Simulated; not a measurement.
**KZn2CdB2O6F — Zn-67 nuclear quadrupole resonance**

Cell: a computed structure from the Materials Project (it need not be an observed phase), atoms as given.

Space group P-31c (No. 163); a = 5.0925, c = 15.4133 Å, γ = 120.00°.

```
site  Wyckoff  site symmetry       x       y       z
   K       2a            3.2  0.0000  0.0000  0.7500
  Zn       4f            3..  0.6667  0.3333  0.6163
  Cd       2b           -3..  0.0000  0.0000  0.5000
   B       4f            3..  0.3333  0.6667  0.5951
   O      12i              1  0.6131  0.9317  0.5955
   F       2c            3.2  0.6667  0.3333  0.7500
```

One atom of each set is listed.

Method: Kohn–Sham DFT, r2SCAN, plane waves and PAW, scalar-relativistic, 500 eV cutoff, Γ-centred 5×5×2 k-points, Fermi–Dirac smearing 0.02 eV.

Zn-67: I = 5/2, Q = 122.0 mb (year-2017 value). Static lattice, zero field.

Question: Predict the zero-field Zn-67 lines of each site.

Answer: For I = 5/2 and η = 0 the lines are 3|C_Q|/20 and twice that; η pulls their ratio below 2.

| site | atoms | V_zz (10²¹ V/m²) | C_Q (MHz) | η | line frequencies (MHz) |
| --- | --- | --- | --- | --- | --- |
| Zn | 4 | 8.41 | 24.8 | 0.00 | 3.72, 7.45 |

An axis of threefold or higher order runs through Zn, so V_zz lies along it and η is zero.

At this cell the principal stresses reach 6 GPa in size with r2SCAN, which can matter for small gradients. With these PAW files V_zz is typically within 2 to 3 % of all-electron values, but misses above 10 % occur on Zn.

Timing: a run of the calculation behind this (26 atoms in its input) took 50 s on one thread of Intel Xeon 6975P-C (Granite Rapids), with a peak memory of 1.7 GiB. Command: `dft run input.yaml --threads 1 --pin off --max-ram 2560MiB --backend cpu --events-out ev --progress --plain --runs-dir out`. The host was shared with other jobs. The program was a development build.
